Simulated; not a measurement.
**How far is this MgSe from the hull?**

Theory: DFT PBE, scalar-relativistic, plane waves, PAW. All cells share a 420 eV cutoff and Γ-centred k meshes spaced at most about 0.3 Å⁻¹ (2π included). No spin polarisation.

The zero of energy is the elements' standard structures at the same level; no fitted shifts are applied.

These are static total energies at zero pressure. The reference form of Se is held partly by dispersion forces, which this level lacks.

The competitors are the elements and 3 reference phases of this chemical system (from databases or known types: Mg5Se, MgSe, MgSe2), relaxed at the same level; other known phases may be missing.

The candidate was reached from: 4-connected net, two elements alternating.

```cif
data_structure
_symmetry_space_group_name_H-M 'P4_2/mnm'
_symmetry_Int_Tables_number 136
_cell_length_a 7.2349
_cell_length_b 7.2349
_cell_length_c 4.2959
_cell_angle_alpha 90.000
_cell_angle_beta 90.000
_cell_angle_gamma 90.000
_cell_volume 224.86
loop_
_atom_site_label
_atom_site_type_symbol
_atom_site_symmetry_multiplicity
_atom_site_Wyckoff_symbol
_atom_site_fract_x
_atom_site_fract_y
_atom_site_fract_z
_atom_site_occupancy
Mg1 Mg 4 f 0.67219 0.67219 0.00000 1
Se1 Se 4 g 0.81151 0.81151 0.50000 1
```

Question: Where does it stand against these competitors?

Answer: Not the lowest form: another structure of the same formula lies lower. Its formation energy is -1.237 eV/atom. The lowest competing phase at this composition is this:

```tsv
phase	space group	source	share of atoms	ΔE_f (eV/atom)
MgSe	P6_3mc (No. 186)	Materials Project	1.0000	-1.261
```

The candidate lies 24 meV/atom above this phase. The candidate matches no cell in the subsets of the Crystallography Open Database and the Materials Project at hand. Such a margin is small enough for a metastable phase. Checks: no imaginary mode on a 1×1×2 q mesh. The Crystallography Open Database lists this formula in another space group (No. 225).
